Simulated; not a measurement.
SiS2:
```cif
data_S8Si4
_chemical_formula_sum 'S8 Si4'
_space_group_name_H-M_alt 'Ibam'
_space_group_IT_number 72
_space_group_name_Hall '-I 2 2c'
_cell_length_a 5.54188
_cell_length_b 9.64775
_cell_length_c 5.52290
_cell_angle_alpha 90.000
_cell_angle_beta 90.000
_cell_angle_gamma 90.000
loop_
_space_group_symop_operation_xyz
  'x, y, z'
  '-x, -y, -z'
  '-x, -y, z'
  'x, y, -z'
  'x, -y, -z+1/2'
  '-x, y, z+1/2'
  '-x, y, -z+1/2'
  'x, -y, z+1/2'
  'x+1/2, y+1/2, z+1/2'
  '-x+1/2, -y+1/2, -z+1/2'
  '-x+1/2, -y+1/2, z+1/2'
  'x+1/2, y+1/2, -z+1/2'
  'x+1/2, -y+1/2, -z'
  '-x+1/2, y+1/2, z'
  '-x+1/2, y+1/2, -z'
  'x+1/2, -y+1/2, z'
loop_
_atom_site_label
_atom_site_type_symbol
_atom_site_symmetry_multiplicity
_atom_site_Wyckoff_symbol
_atom_site_fract_x
_atom_site_fract_y
_atom_site_fract_z
_atom_site_occupancy
S1 S 8 j 0.20985 0.11743 0.00000 1
Si1 Si 4 a 0.00000 0.00000 0.25000 1
```
(The calculation used a cell of 6 atoms; values per cell refer to that cell.)

Relaxed at zero pressure with DFT-r²SCAN+D4 with PAW potentials.

The volume is raised by 9 % and shape and atoms relax at that volume. What pressure results, and how do the axes share the change?

-0.6 GPa; a 4.5 %, b 3.8 %, c 0.5 %; the energy rises by 5 meV/atom.

The gap sampled on the k-mesh is 3.17 eV before. And after?

3.35 eV.

Give the new structure.


Space group Ibam (No. 72); a = 5.7900 Å, b = 10.0178 Å, c = 5.5491 Å, α = β = γ = 90.00°

```json
[
 {"atom": "S", "site": "8j", "symmetry": "..m", "x": "0.1998", "y": "0.1135", "z": "0.0000"},
 {"atom": "Si", "site": "4a", "symmetry": "222", "x": "0.0000", "y": "0.0000", "z": "0.2500"}
]
```

The phase is kept; no other phase was compared at this pressure.

The r²SCAN+D4 relaxation kept the symmetry of its start.

Potentials: the later of the program's two PAW sets.
